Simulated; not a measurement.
Values for one crystal, relaxed and computed with DFT-PBEsol with PAW potentials; other levels are named.

| Quantity | Value |
|---|---|
| Volume per atom | 16.86 Å³ |
| Band gap | 2.47 eV (indirect) |
| Poisson's ratio | 0.22 |
| Gap with spin–orbit coupling | 2.32 eV |
| HSE06 gap on the PBEsol cell | 3.45 eV |
| Hill bulk and shear moduli | 79.5 and 53.9 GPa |
| Largest static χ(2) component | 4.8 pm/V |

**Question.** Pick the material that matches.
A. SnC, zinc blende
B. CdTe, zinc blende
C. AlN, zinc blende
D. BeSe, zinc blende

**Answer.** D, BeSe, zinc blende

Space group F-43m (zinc blende). Symmetry was held in the PBEsol relaxation. Spin–orbit coupling is left out wherever it is not named.

Potentials: the earlier of the program's two PAW sets. The files were generated under PBE; for other functionals the program regenerates the frozen cores, and for LDA and PBEsol the local potential too.
